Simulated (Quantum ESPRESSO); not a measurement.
CsGeBr3, space group R3m (No. 160):

```
CsBr3Ge
1.0
    3.96929     2.29167     3.33497
   -3.96929     2.29167     3.33497
    0.00000    -4.58334     3.33497
Cs Ge Br
1 1 3
Cartesian
  0.00000   0.00000   0.01301
  0.00000   0.00000   4.77314
 -1.89258  -1.09268   3.46700
  1.89258  -1.09268   3.46700
  0.00000   2.18536   3.46700
```
The geometry is a computed Materials Project entry, not a measured one. It is CsGeBr3 in R3m; whether this form has been observed was not checked. Stability against distortions was not tested. Forces on the atoms reach 0.20 eV/Å at this level.

```
site  Wyckoff letter  site symmetry
----  --------------  -------------
Cs                 a             3m
Ge                 a             3m
Br                 b              m
```

Cores are frozen. Against all-electron runs on small test molecules, this scheme's |Vzz| missed by −5 % on Br. Cs, Ge had no test against all-electron runs. Spin–orbit coupling is left out, a limit on Cs.

Problem. Where does symmetry force the field gradient to vanish or to be axial, and what does PBE PAW (JTH datasets; density from pw.x of a modified build of Quantum ESPRESSO, gradients reconstructed from it by a script) give?

Solution. 
| site | by symmetry | Vzz (a.u.) | η_Q |
|---|---|---|---|
| Cs | axial, η = 0 (an axis of order 3 or more) | 0.073 | 0.00 |
| Ge | axial, η = 0 (an axis of order 3 or more) | -0.288 | 0.00 |
| Br | η is free | 2.816 | 0.00 |
